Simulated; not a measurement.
With DFT-r²SCAN with PAW potentials, FeBiO₃ in the trigonal phase (R3c; Fe on 6a, Bi on 6a, O on 18b) relaxes to a = 5.578 Å, c = 13.867 Å. Fe has 6 nearest neighbours from 1.95 Å (octahedral). Against the elements it lies at -1.45 eV/atom, with no fitted shifts.

The Kohn–Sham gap is 1.93 eV (indirect). The electron mass is 3.5, 3.8, 3.8 mₑ (principal values). The hole mass is 0.73, 2.9, 4.7 mₑ (principal values). The magnetic state found is antiferromagnetic.

The bulk modulus is 1010 kbar. Bader charges are Fe +1.81, Bi +1.95, O -1.26 e.

The cell was relaxed with r²SCAN under the symmetry of its start, as lowered by the spin order. Magnetic state: antiferromagnetic, chosen from 4 collinear starts compared on coarse meshes (ties went to the first, and starts can fall back to one state), not a proven ground state. Textbook magnetic order: antiferromagnetic. Other orbital occupations within this spin state were not tried. No Hubbard U is applied. The references are the lowest solids computed at this level, not always the standard phases (solids in place of the gases). Scalar-relativistic: spin–orbit coupling is off unless named, which matters more the heavier the elements.

Potentials: the earlier of the program's two PAW sets.
